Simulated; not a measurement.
Relaxed-ion elastic tensor of Nb (nearly bcc (W type), R-3m) in GPa (Voigt order), the unnamed program at the PBEsol level (PAW); density 8.81 g/cm³, 17.52 Å³ per atom.

```tsv
	1	2	3	4	5	6
1	224	145	169	-20.8	0.0	0.0
2	145	224	169	20.8	0.0	0.0
3	169	169	221	0.0	0.0	0.0
4	-20.8	20.8	0.0	40.1	0.0	0.0
5	0.0	0.0	0.0	0.0	40.1	-20.8
6	0.0	0.0	0.0	0.0	-20.8	39.4
```

Task: Is the crystal mechanically stable?

Result: Yes: the smallest eigenvalue of C is 18.9 GPa.

Task: Work out the Voigt, Reuss and Hill averages.

Result: K_V = 182, K_R = 181, K_H = 181; G_V = 36.4, G_R = 27.4, G_H = 31.9 GPa.

Task: Give Young's modulus, Poisson's ratio, Pugh's ratio and the universal anisotropy index.

Result: E = 9KG/(3K + G) = 90.4 GPa; ν = 0.42; K/G = 5.69 (ductile by the Pugh limit of 1.75); A_U = 5G_V/G_R + K_V/K_R − 6 = 1.65.

Task: Estimate the sound speeds and the Debye temperature.

Result: v_l = √((K + 4G/3)/ρ) = 5040 m/s, v_t = √(G/ρ) = 1900 m/s, mean 2160 m/s; Θ = (h/k)(3n/4πV)^(1/3) v_m = 248 K.

Task: Solve the Christoffel equation for the three sound speeds along x, y, z.

Result: Eigenvalues of C_ijkl n_j n_l equal ρv². In km/s, slowest first: x 1.47, 2.62, 5.05; y 2.07, 2.12, 5.07; z 2.13, 2.13, 5.01.

The cell lies within 0.15 Å of space group Im-3m (bcc (W type)), so the lower symmetry is most likely a remainder of the relaxation. The tensor is that of a slightly distorted cell, not of cubic bcc Nb at equilibrium, whose linear compressibility is the same along all axes. Symmetry was held in the PBEsol relaxation. No spin polarisation was allowed. As this level gives no gap, shear constants depend on the k-mesh and smearing (Fermi–Dirac, 0.1 eV here). On the denser mesh and wider smearing of the elastic run this cell carries a compressive stress of 1.1 GPa along z, so it isn't fully relaxed there.

Potentials: the earlier of the program's two PAW sets. The files were generated under PBE; for other functionals the program regenerates the frozen cores, and for LDA and PBEsol the local potential too.
